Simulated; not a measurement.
Input:

Relaxed Cu$_{3}$Au (Cu3Au type):

```xyz
4
Lattice="3.7348 0.0000 0.0000 0.0000 3.7348 0.0000 0.0000 0.0000 3.7348" Properties=species:S:1:pos:R:3 pbc="T T T"
Cu     0.0000     1.8674     1.8674
Cu     1.8674     1.8674     0.0000
Cu     1.8674     0.0000     1.8674
Au     0.0000     0.0000     0.0000
```

Scan: atom 1 (Cu, nearest neighbour Cu at 2.641 Å; its periodic images, 3.7 Å or more away, move with it) is displaced towards the nearest neighbour, direction (-0.707, -0.707, 0.000) in Cartesian axes, by s. The other atoms stay.

Method: r2SCAN (plane waves to 500 eV, PAW, scalar-relativistic). k mesh 10×10×10 (Γ-centred), Fermi-Dirac smearing 0.05 eV. The energy includes the smearing's −TS. With partly filled bands, energies and forces of such displacements shift with the k mesh and the smearing. On this mesh the relaxed cell isn't quite at rest: it carries a pressure of -0.2 GPa (compression positive) at the zero of the scan. Cu3Au is run without spin polarisation. Cu3Au was relaxed with its symmetry unable to fall. Spin-orbit coupling is left out, though Au is heavy. ΔE is measured from the undisplaced structure.

The scan covers s from -0.260 to 0.260 Å in 11 points.

Problem. Is this a single well or a double well?

Solution. A single well with its minimum at or next to zero displacement.

Problem. Is the energy the same for equal positive and negative displacements?

Solution. Even: the same for both signs. With its periodic images moving along, the atom's site symmetry in this cell is 4/mmm.

Problem. What is the force constant k = d²E/ds² of this move at s = 0?

Solution. 5.44 eV/Å².

(A displaced cell: forces are minus the slopes of the energy, force constants its curvatures, and phonons follow from these.)
